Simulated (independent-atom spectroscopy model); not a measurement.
**CuPt₇: electron backscattering and penetration**

Material: CuPt₇, density 20.088 g/cm³ (from a cell in the Crystallography Open Database). Monte Carlo simulation with 6000 electron tracks, free-atom Dirac elastic cross sections and the Joy-Luo stopping power; no straggling, secondaries or channelling.

Beam tilt 45° from the normal.

```csv
beam (keV),backscatter coefficient,mean exit energy / beam energy,depth holding 99 % of tracks (nm),median deposition depth (nm),radius holding 90 % of exits (nm)
3,0.51,0.76,31,7.8,16
5,0.54,0.77,62,15,32
30,0.57,0.81,920,240,470
```

Run: 0.83 s of CPU time on 1 thread of Intel(R) Xeon(R) Processor @ 2.60GHz (shared host), peak memory 0.87 GiB.
